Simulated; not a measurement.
What a change of settings does to a run on Sn

The cell comes from COD entry 7222460, which wasn't checked; take it as a given geometry. The listed cell was then made from it by scaling, straining or moving an atom.

First run: DFT, PBE, all-electron LAPW, scalar-relativistic.

Command: `dft run input.yaml --threads 1 --pin off --max-ram 2048MiB --backend cpu --events-out ev --progress --plain --runs-dir out` The run took 2.6 min on 1 thread of AMD EPYC 7R43 64-Core Processor (Zen 3) (shared host).

```yaml
crystal:
  lattice:
    - [-2.8600427783, 2.8600427783, 1.5612643401]
    - [2.8600427783, -2.8600427783, 1.5612643401]
    - [2.8600427783, 2.8600427783, -1.5612643401]
  atoms:
    - { symbol: Sn, position: [0.0, 0.0, 0.0] }
    - { symbol: Sn, position: [0.75, 0.25, 0.5] }
kpoints:
  mp_grid: { grid: [12, 12, 12] }
scf:
  occupations: { method: fermi_dirac, width: 0.05 }
hamiltonian:
  xc: pbe
  pseudopotentials: { kind: all_electron, lapw: { basis_error: 0.001 } }
output:
  forces: true
  stress: true
relax:
  f_tol: 0.005
  max_steps: 80
  cell: {}
```

Result: converged; relaxed volume 28.393 Å³/atom; 30 SCF iterations in all.

No spin–orbit coupling, which matters for the heavy atoms here.

The input is then changed:

```diff
@@ -8,7 +8,7 @@
     - { symbol: Sn, position: [0.75, 0.25, 0.5] }
 kpoints:
-  mp_grid: { grid: [12, 12, 12] }
+  mp_grid: { grid: [4, 4, 4] }
 scf:
-  occupations: { method: fermi_dirac, width: 0.05 }
+  occupations: { method: tetrahedron }
 hamiltonian:
   xc: pbe
```

Problem. Predict the outcome of the changed run.

Solution. It did not converge (211 SCF iterations in all).
